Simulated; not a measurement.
Simulated powder pattern, Cu Kα, λ = 1.54184 Å (kinematic, ideal powder, no thermal factors, no anomalous dispersion; the 30 strongest lines at most, above 1 %, up to 2θ = 90°):

| 2θ (°) | I/Imax (%) |
|---|---|
| 30.00 | 1.7 |
| 36.96 | 100 |
| 42.94 | 54 |
| 62.35 | 34 |
| 74.75 | 37 |
| 78.69 | 12 |

The pattern belongs to a structure relaxed with plane-wave PAW PBE.

Task: Pick the material that matches.
(A) SnRu3C, anti-perovskite
(B) BeSnN2, Pna2_1 (Sn on 4a, Be on 4a, N on 4a, N on 4a)
(C) SnMo3C, anti-perovskite
(D) SiC, rock salt

Result: C, SnMo3C, anti-perovskite

Task: Give the lattice parameters.

Result: a = 4.212 Å.

Space group Pm-3m (anti-perovskite). The start of the workflow was typed in or built on a structure type; neither database checked (COD, Materials Project) lists it. Its standing as an ambient phase is unchecked. The cell was relaxed with PBE under the symmetry of its start; whether a distortion lowers the energy is not shown. No spin polarisation was allowed. Scalar-relativistic: spin–orbit coupling is off unless named, which matters more the heavier the elements.

Potentials: the earlier of the program's two PAW sets.
